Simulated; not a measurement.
**A decomposition energy, worked out: MgSe2**

Computed with an electronic-structure code, DFT PBE, scalar-relativistic, plane waves, PAW. All cells share a 420 eV cutoff and Γ-centred k meshes spaced at most about 0.3 Å⁻¹ (about 0.25 or finer for metals, 2π included). No spin polarisation.

The zero of energy is the elements' standard structures at the same level; no fitted shifts are applied.

Temperature and zero-point effects are left out. Weakly bound directions are ill-defined at this level, which has no dispersion term (MgSe2 I4/mmm). The reference form of Se is held partly by dispersion forces, which this level lacks.

A trial structure of MgSe2 (reached from: random cell; relaxed: space group I4/mmm (No. 139), a = 3.681 Å, c = 10.333 Å) has a formation energy of -0.446 eV/atom. It holds Se–Se pairs (shortest 2.51 Å). At its composition the lowest mixture among the elements and 3 reference phases computed alike (others may be missing) consists of these:

```json
{"phase": "Se (solid)", "source": "element", "ΔE_f (eV/atom)": "0.000"}
{"phase": "MgSe (P6_3mc)", "source": "Materials Project", "ΔE_f (eV/atom)": "-1.261"}
```

Q: Write the balanced decomposition and find its energy per atom, per formula unit and per mole of formula units.

A: Balancing Mg and Se gives MgSe2 → Se + MgSe. The left side holds 3 atoms, and the products take 1/3 (Se) and 2/3 (MgSe) of them. The mixture therefore lies at 1/3 × (0.000) + 2/3 × (-1.261) = -0.841 eV/atom. The reaction energy is -0.841 − (-0.446) = -0.395 eV/atom. Times 3 atoms that is -1.185 eV per MgSe2, and times 96.485 it is -114 kJ per mole of MgSe2. Decomposition is downhill, so the trial structure is unstable against this mixture.
